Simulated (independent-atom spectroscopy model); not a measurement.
Calculated: refractive index n = 1 − δ + i β from Henke atomic scattering factors, independent atoms; the tables cover 30 eV to 30 keV.

The intended calculation: Gd₃In, density 8.329 g/cm³, photon energy 524.9 eV.

Q: This was typed. What does the program do?

```yaml
formula: GdIn3
density: 8.329   # g/cm3
photon_energy: 524.9   # eV
```

A: It runs and returns δ = 1.582e-03, β = 2.172e-03. The atom counts were typed in reverse order, GdIn₃ for Gd₃In. The sound input gives δ = 2.140e-03 and β = 1.355e-03.
